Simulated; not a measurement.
BiGaSe$_{3}$:
```
CELL_PARAMETERS angstrom
      3.99906     0.00000     0.00000
     -1.99953     3.46329     0.00000
      0.00000     0.00000    40.00000
ATOMIC_POSITIONS crystal
  Se 0.66667 0.33333 0.41392
  Ga 0.00000 0.00000 0.43959
  Se 0.00000 0.00000 0.49744
  Bi 0.33333 0.66667 0.54530
  Se 0.66667 0.33333 0.58608
```
Free-standing layer in the xy plane with vacuum along z and no interaction between images.

Relaxed with r²SCAN+D4. r²SCAN+D4 in a plane-wave PAW code gives a gap of 0.68 eV.

**Question.** What gap does HSE06 give on the same cell (PAW)?

**Answer.** 1.00 eV, 0.32 eV more. The hybrid was solved on a coarser mesh and at special points; its gap is the smallest among all of these.

```tsv
k	v1 r²SCAN+D4	c1 r²SCAN+D4	v1 HSE06	c1 HSE06
Γ	-0.41	0.68	-0.49	1.00
M	-0.73	1.40	…	…
K	-0.41	2.01	…	…
```

**Question.** Top valence (v1) and lowest conduction level (c1) in eV from each method's valence maximum (which need not be a listed point): supply the withheld HSE06 values.

**Answer.** 
- M, v1 HSE06: -0.83
- M, c1 HSE06: 1.75
- K, v1 HSE06: -0.46
- K, c1 HSE06: 2.38

Cost on shared cores: the r²SCAN+D4 run (SCF on a 12×12×1 mesh, then bands and DOS) very roughly 10 core-minutes, the HSE06 run (SCF on 6×6×1, then a few points) about 24 core-minutes (a rough figure); the tasks are unlike.

Space group P3m1 (polar In2Se3 (zinc-blende-like, planes Se-Ga-Se-Bi-Se)-type). The layer was typed in or built on a layer type; whether it exists free-standing was not checked. The r²SCAN+D4 relaxation kept the symmetry of its start; its stability against distortions is not shown here. Scalar-relativistic: spin–orbit coupling is off unless named, which matters more the heavier the elements.

Potentials: the later of the program's two PAW sets.
